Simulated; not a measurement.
ZnCu₂GeS₄ in space group I-4 (No. 82; Pearson symbol tI16) at seven volumes, the unnamed program at the HSE06 level (PAW), shape and atoms relaxed at each. One row is withheld.

| V (Å³/atom) | P (GPa) | gap on the k-mesh (eV) |
|---|---|---|
| 17.225 | 8.98 | 2.36 |
| 17.793 | 5.45 | 2.23 |
| 18.361 | 2.48 | 2.11 |
| 18.929 | -0.01 | 2.00 |
| 19.497 | -2.09 | 1.90 |
| 20.065 | ? | ? |
| 20.632 | -5.27 | 1.72 |

Task: Fit the shown pressures and predict the withheld one.

Result: Third-order Birch–Murnaghan: P = (3/2)B₀(x^(7/2) − x^(5/2))[1 + (3/4)(B′ − 4)(x − 1)] with x = (V₀/V)^(2/3). Least squares on the six rows gives V₀ = 18.928 Å³/atom, B₀ = 75.58 GPa, B′ = 4.91. At V = 20.065, x = 0.9619 and P = -3.82 GPa. The run itself gave -3.82 GPa.

Task: Do the same for the gap.

Result: A parabola in y = ln(V/V₀) gives E_g = 2.00 + (-3.5)y + (3)y² eV; at y = 0.0583 that is 1.81 eV. The run gave 1.80 eV.

The HSE06 relaxation kept the symmetry of its start. The run is not spin-polarised. Spin–orbit coupling is left out wherever it is not named.

Potentials: the later of the program's two PAW sets.
